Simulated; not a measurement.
Computed with DFT PBE, scalar-relativistic, plane waves, PAW. All cells share a 420 eV cutoff and Γ-centred k meshes spaced at most about 0.3 Å⁻¹ (about 0.25 or finer for metals, 2π included). No spin polarisation.

Temperature and zero-point effects are left out.

Question: Which of these relaxed structures of CaS3 is the lowest in energy?
A. Space group R-3m (No. 166), trigonal, a = 7.822 Å, c = 10.635 Å. Around Ca lie 6 S at 2.85–2.89 Å and 3 S at 3.25 Å; around S lie 2 S at 2.36 Å, 2 Ca at 2.85–2.89 Å and 1 Ca at 3.25 Å.
B. Space group Pm-3n (No. 223), cubic, a = 5.311 Å. Ca has 12 S at 2.97 Å; around S lie 2 S at 2.66 Å, 4 Ca at 2.97 Å and 8 S at 3.25 Å.
C. Space group P4/mmm (No. 123), tetragonal, a = 4.606 Å, c = 3.549 Å. Ca is surrounded by 8 S at 2.91 Å, 4 S at 3.26 Å and 2 Ca at 3.55 Å; S on a site of symmetry 4/mmm is surrounded by 8 S at 2.91 Å, 4 Ca at 3.26 Å and 2 S at 3.55 Å; around S on a site of symmetry mmm lie 4 Ca at 2.91 Å, 4 S at 2.91 Å, 4 S at 3.26 Å and 2 S at 3.55 Å.

Answer: A. The next of these, B, lies 149 meV/atom higher. Counting S atoms around Ca (those within 1.25 times the shortest such distance or 1.15 times the sum of covalent radii; a plus sign parts nearer from farther groups): A has Ca 6+3; B has Ca 12; C has Ca 8+4. A holds S–S units of three or more atoms (shortest 2.36 Å) (bonds between like non-metal atoms; other contacts aren't counted). All come from invented guesses. The lowest form computed isn't among them: it has space group Pmmm (No. 47), 22.5 Å³/atom and lies 22 meV/atom below the best shown.

The k mesh leaves some 4 meV/atom of noise in the energy of each metallic cell. A magnetic state wasn't ruled out in cells without spin, among them R-3m, Pm-3n, P4/mmm. Cells relaxed within their symmetry can be saddle points. Some candidate types were left out of the draw beforehand, so a known form may be missing.
